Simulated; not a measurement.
Si:
```cif
data_Si4
_chemical_formula_sum 'Si4'
_space_group_name_H-M_alt 'P63/mmc'
_space_group_IT_number 194
_space_group_name_Hall '-P 6c 2c'
_cell_length_a 3.81653
_cell_length_b 3.81653
_cell_length_c 6.31205
_cell_angle_alpha 90.000
_cell_angle_beta 90.000
_cell_angle_gamma 120.000
loop_
_atom_site_label
_atom_site_type_symbol
_atom_site_symmetry_multiplicity
_atom_site_Wyckoff_symbol
_atom_site_fract_x
_atom_site_fract_y
_atom_site_fract_z
_atom_site_occupancy
Si1 Si 4 f 0.33333 0.66667 0.06306 1
```

Relaxed at zero pressure with PBE+D3(BJ) (plane waves, PAW).

### Question
The volume is raised by 9 % and shape and atoms relax at that volume. What pressure results, and how do the axes share the change?

### Answer
-6.2 GPa; a 2.9 %, b 2.9 %, c 2.9 %; the energy rises by 38 meV/atom.

### Question
The gap sampled on the k-mesh is 0.39 eV before. And after?

### Answer
0.57 eV.

### Question
Give the new structure.

### Answer

Space group P6₃/mmc (No. 194); a = 3.929 Å, b = 3.929 Å, c = 6.492 Å, α = 90.00°, β = 90.00°, γ = 120.00°

| atom | site | symmetry | x | y | z |
|---|---|---|---|---|---|
| Si | 4f | 3m. | 0.3333 | 0.6667 | 0.0627 |

The phase is kept; no other phase was compared at this pressure.

Space group P6_3/mmc. The first step of the workflow began from a Materials Project structure, measured or hypothetical; the Crystallography Open Database copy checked does not list it. It is not the phase usual at ambient conditions (space group No. 227). Symmetry was held in the PBE+D3(BJ) relaxation; its stability against distortions is not shown here.

Potentials: the later of the program's two PAW sets.
